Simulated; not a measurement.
**Be₃Ir: generalised stacking fault**

Method: DFT PBEsol, scalar-relativistic, plane waves, PAW. Settings: plane waves to 420 eV, k-mesh 14×14×4 (Γ-centred), Gaussian smearing 0.15 eV. Spin–orbit coupling is left out, which can shift energies with elements as heavy as these. No spin polarisation. Energies are free energies at this smearing, counted from the undisturbed cell; pressure is positive in compression.

Zero of the scan (relaxed at this level; it needn't be the usual structure):

```xyz
16
Lattice="-3.2518 0.0000 0.0000 0.0000 -3.2518 0.0000 0.0000 0.0000 14.4141" Properties=species:S:1:pos:R:3 pbc="T T T"
Be   -1.6259    0.0000    4.5044
Be    0.0000   -1.6259    0.9009
Be   -1.6259    0.0000   11.7114
Be    0.0000   -1.6259    8.1079
Be    0.0000   -1.6259    4.5044
Be   -1.6259    0.0000    0.9009
Be    0.0000   -1.6259   11.7114
Be   -1.6259    0.0000    8.1079
Be   -1.6259   -1.6259    6.3062
Be    0.0000    0.0000    2.7026
Be   -1.6259   -1.6259   13.5132
Be    0.0000    0.0000    9.9097
Ir    0.0000    0.0000    6.3062
Ir   -1.6259   -1.6259    2.7026
Ir    0.0000    0.0000   13.5132
Ir   -1.6259   -1.6259    9.9097
```

The cut lies on the cell's a–b face, a (0 0 1) plane (indices in the standard cell, whose axes needn't be the Cartesian ones shown) of area 10.57 Å², between layers 1.80 Å apart. Vector c is tilted by f times 1·a + 0·b (length 3.252 Å) with the atoms' Cartesian places fixed: one unrelaxed fault a cell. The cell is metallic on the mesh throughout.

```tsv
f	γ (mJ/m²)	shear traction, the slope of γ along the slip (GPa)
0.0000	0	0.0
0.1000	?	?
0.2000	1529	45.0
0.4000	4654	35.3
```

By symmetry 0.6000 repeats 0.4000, 0.8000 repeats 0.2000 in energy; the slope of the energy along the path changes sign there.

Problem. Give the withheld values.

Solution. γ (mJ/m²) at f = 0.1000: 390; shear traction, the slope of γ along the slip (GPa) at f = 0.1000: 23.9.

Cost: 4 runs of about 14 core-minutes in all, on Arm Neoverse V1 (shared hosts).